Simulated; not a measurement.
## Li₂ClF (ordering on rocksalt): G0W0 against its settings

Li₂ClF as one 4-atom ordering (R-3m) on the rocksalt lattice, relaxed with r2SCAN; one-shot G0W0 without spin-orbit coupling. (Calculated; spin-unpolarised; the phase may be known or hypothetical.)

```cif
data_structure
_symmetry_space_group_name_H-M 'P 1'
_symmetry_Int_Tables_number 1
_cell_length_a 5.5955
_cell_length_b 5.5955
_cell_length_c 5.5955
_cell_angle_alpha 34.168
_cell_angle_beta 34.168
_cell_angle_gamma 34.168
_cell_volume 49.27
loop_
_atom_site_label
_atom_site_type_symbol
_atom_site_fract_x
_atom_site_fract_y
_atom_site_fract_z
_atom_site_occupancy
F1 F 0.00000 0.00000 0.00000 1
Cl1 Cl 0.50000 0.50000 0.50000 1
Li1 Li 0.26336 0.26336 0.26336 1
Li2 Li 0.73664 0.73664 0.73664 1
```

Gaps are read over the mesh points alone. G0W0 values are finite-basis, finite-mesh values.
```csv
start,potentials,frequency model,mesh,empty bands,screening cutoff (eV),Kohn-Sham gap (eV),G0W0 gap (eV),rough cost
PBE,PAW,contour deformation,4×4×4,80,80,4.86,7.39,27 core-seconds
PBE,PAW,contour deformation,4×4×4,185,140,4.86,7.67,80 core-seconds
PBE,PAW,contour deformation,4×4×4,340,210,4.86,7.84,4 core-minutes
HSE06,PAW,contour deformation,4×4×4,185,140,6.31,8.37,3 core-minutes
LDA,PAW,contour deformation,4×4×4,185,140,4.49,7.54,90 core-seconds
r2SCAN,PAW,contour deformation,4×4×4,185,140,5.56,8.12,120 core-seconds
PBE,PAW,Godby-Needs pole,4×4×4,185,140,4.86,7.65,110 core-seconds
PBE,PAW,contour deformation,6×6×6,80,80,4.86,7.40,4 core-minutes
PBE,norm-conserving,contour deformation,4×4×4,185,140,4.86,7.67,5 core-minutes
```

The quasiparticle gap on this mesh is 7.84 eV (direct at Γ), against 4.86 eV from PBE: +2.98 eV. Renormalisation factors Z lie between 0.80 and 0.86.

Raising bands and cutoff together moves the gap by +0.28 eV (80 to 140 eV), then +0.17 eV (140 to 210 eV); the last step is still large, so the basis limit isn't reached. Starting from HSE06 (6.31 eV against PBE's 4.86 eV) gives 8.37 eV, +0.70 eV from G0W0@PBE at the same screening cutoff. Starting from LDA (4.49 eV against PBE's 4.86 eV) gives 7.54 eV, -0.13 eV from G0W0@PBE at the same screening cutoff. Starting from r2SCAN (5.56 eV against PBE's 4.86 eV) gives 8.12 eV, +0.45 eV from G0W0@PBE at the same screening cutoff. The Godby-Needs plasmon pole differs from contour deformation by -0.02 eV. A 6×6×6 mesh in place of 4×4×4 changes the opening over PBE by 0.00 eV (the gap on the mesh by +0.01 eV). Norm-conserving potentials (wave cutoff 1320 eV against 420 eV) shift the quasiparticle gap by 0.00 eV and the PBE gap by 0.00 eV. r2SCAN runs take a wave cutoff of 500 eV.

Hardware used for the timed runs behind this: 2 threads of Arm Neoverse V1. The hosts were shared, and the program was a development build.
